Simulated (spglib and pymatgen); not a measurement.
```cif
data_AuCs
_chemical_formula_sum 'Cs1 Au1'
_space_group_name_H-M_alt 'Pm-3m'
_space_group_IT_number 221
_space_group_name_Hall '-P 4 2 3'
_cell_length_a 4.28285
_cell_length_b 4.28285
_cell_length_c 4.28285
_cell_angle_alpha 90.000
_cell_angle_beta 90.000
_cell_angle_gamma 90.000
loop_
_atom_site_label
_atom_site_type_symbol
_atom_site_symmetry_multiplicity
_atom_site_Wyckoff_symbol
_atom_site_fract_x
_atom_site_fract_y
_atom_site_fract_z
_atom_site_occupancy
Cs1 Cs 1 a 0.00000 0.00000 0.00000 1
Au1 Au 1 b 0.50000 0.50000 0.50000 1
```

**Question.** Which lines does a powder of this crystal give with Cu Kα1 radiation (λ = 1.54056 Å)?

**Answer.** Simulated powder pattern, Cu Kα1, λ = 1.54056 Å (kinematic, ideal powder, no thermal factors, no anomalous dispersion; the 30 strongest lines at most, above 1 %, up to 2θ = 90°):

```
2θ (°)  I/Imax (%)          hkl
------  ----------  -----------
20.72          4.6        (100)
29.47          100        (110)
36.30          1.7        (111)
42.16           19        (200)
47.43          2.6        (210)
52.28           41        (211)
61.15           13        (220)
65.31          1.3  (221)+(300)
69.33           18        (310)
77.07          4.4        (222)
84.59           21        (321)
```

Structure: Materials Project mp-2667, relaxed with DFT. Worked out with spglib and pymatgen to 0.01 Å.
